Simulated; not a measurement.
Hf₂C:
```xyz
6
Lattice="3.5842 0.0000 0.0000 0.0000 3.5842 0.0000 0.0000 0.0000 6.7947" Properties=species:S:1:pos:R:3 pbc="T T T"
Hf     0.0000     0.0000     0.0000
Hf     1.7921     1.7921     0.0000
Hf     1.7921     0.0000     2.5086
Hf     0.0000     1.7921     4.2861
C      1.7921     0.0000     4.9546
C      0.0000     1.7921     1.8402
```

Relaxed with PBEsol.

Q: Decompose the optical modes at the zone centre into irreducible representations, and say which are infrared and Raman allowed.

A: Point group 4/mmm: Γ_opt = 2A1g + 2A2u + B1g + 3Eg + 2Eu. Infrared: A2u, Eu. Raman: A1g, B1g, Eg.

Q: Assign frequencies (DFPT, plane-wave PAW PBEsol).

A: Eu 89, B1g 90, Eg 127, A2u 167, A1g 184, Eg 235, Eu 240, Eg 282, A1g 415, A2u 417 cm⁻¹.

Subscripts of B labels follow the axes of the standard setting.

Space group P4/nmm. The cell is a constructed one: a structure type filled with these elements; neither database checked (COD, Materials Project) lists it. Whether it is the stable phase at ambient conditions was not checked. The cell was relaxed with PBEsol under the symmetry of its start; of distortions, only those at the zone centre were tested. The run is not spin-polarised. As this level gives no gap, phonon frequencies hold no LO–TO term and depend on the k-mesh and smearing (Fermi–Dirac, 0.1 eV here). Spin–orbit coupling is left out wherever it is not named.

Potentials: the earlier of the program's two PAW sets. The files were generated under PBE; for other functionals the program regenerates the frozen cores, and for LDA and PBEsol the local potential too.
